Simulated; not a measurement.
The relaxed structure here is a generated cell of WS2: the first start was made by placing the elements on the sites of a structure type, and the end was not matched to a known phase here, so it may be hypothetical. Known forms of WS2 include space group No. 194.

One stationary structure of WS2. Calculation: PBE (plane waves to 420 eV, PAW, scalar-relativistic).

```cif
data_S4W2
_chemical_formula_sum 'S4 W2'
_space_group_name_H-M_alt 'P 1'
_space_group_IT_number 1
_cell_length_a 4.31944
_cell_length_b 4.31944
_cell_length_c 6.77900
_cell_angle_alpha 116.065
_cell_angle_beta 116.065
_cell_angle_gamma 62.500
loop_
_space_group_symop_operation_xyz
  'x, y, z'
loop_
_atom_site_label
_atom_site_type_symbol
_atom_site_fract_x
_atom_site_fract_y
_atom_site_fract_z
_atom_site_occupancy
S1 S 0.75509 0.75509 0.64878 1
S2 S 0.18373 0.18373 0.84978 1
S3 S 0.24491 0.24491 0.35122 1
S4 S 0.81627 0.81627 0.15022 1
W1 W 0.48364 0.48364 0.78795 1
W2 W 0.51636 0.51636 0.21205 1
```

Determine the symmetry and give the standard cell with its independent sites.

Space group C2/m (No. 12); a = 7.3855 Å, b = 4.4816 Å, c = 6.7790 Å, α = 90.00°, β = 120.93°, γ = 90.00°

```csv
atom,site,symmetry,x,y,z
S,4i,m,0.2449,0.0000,0.3512
S,4i,m,0.3163,0.5000,0.1502
W,4i,m,0.0164,0.5000,0.2121
```

Give the shortest distances between elements (the closest pairs, up to four, under 3.6 Å).

S–W 2.42 Å; S–S 2.73 Å; W–W 2.76 Å.

```yaml
volume_per_atom: 16.04 Å³
density: 8.56 g/cm³
band_gap: zero (metallic)
Density of states at the Fermi level: about 0.24 states/eV/atom (0.05 eV Fermi–Dirac broadening, 13×13×8 k-mesh)
```

The calculation was run without spin polarisation, so magnetic order was not tested.

It was reached from a disturbed copy of a Fddd (No. 70) cell, against which it lies -0.60 eV/atom.
